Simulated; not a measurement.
# Is this Ag3SnSe stable against decomposition?

Theory: DFT PBE, scalar-relativistic, plane waves, PAW. Settings: cutoff 420 eV, Γ-centred meshes spaced at most about 0.3 Å⁻¹, and about 0.25 Å⁻¹ or finer for metals (2π included), Gaussian smearing. No spin polarisation.

Energies over the elements count from the elements' standard structures at the same level, with no fitted energy shifts. The references include grey tin.

Temperature and zero-point effects are left out. No dispersion correction is applied, so the spacing and binding between layers, chains or molecules are poorly described (SnSe Pnma). A magnetic state wasn't ruled out in cells without spin, among them Ag3SnSe P4mm. The reference form of Se is held partly by dispersion forces, which this level lacks.

The competitors are the elements and 11 reference phases of this chemical system (from databases or known types, among them Ag2SnSe3, Ag3Sn, Ag8SnSe6, AgSn3, AgSnSe2, Sn3Se, SnSe, SnSe2), relaxed at the same level; some compounds that the Crystallography Open Database lists aren't among them, so the margin is a lower bound.

The candidate was reached from: BaTiO3 type (P4mm).

```xyz
5
Lattice="4.0516 0.0000 0.0000 0.0000 4.0516 0.0000 0.0000 0.0000 6.9972" Properties=species:S:1:pos:R:3 pbc="T T T"
Ag    0.0000    2.0258    6.5728
Ag    2.0258    0.0000    6.5728
Ag    0.0000    0.0000    4.3557
Sn    0.0000    0.0000    1.6065
Se    2.0258    2.0258    4.4028
```

**Question.** Is it stable, and against what?

**Answer.** Not stable. Its formation energy is 0.079 eV/atom. The lowest competing mixture at this composition is this:

| phase | space group | source | share of atoms | ΔE_f (eV/atom) |
| --- | --- | --- | --- | --- |
| Ag | - | element | 0.6000 | -0.0048 |
| SnSe | Pnma (No. 62) | COD | 0.4000 | -0.439 |

The lowest database cell of Ag (-0.0048) lies slightly below the reference, hence the non-zero entry.

The mixture lies at -0.178 eV/atom, and the candidate lies at least 0.26 eV/atom above it. The candidate matches no cell in the subsets of the Crystallography Open Database and the Materials Project at hand. A phase this far over the hull is unlikely to be made.
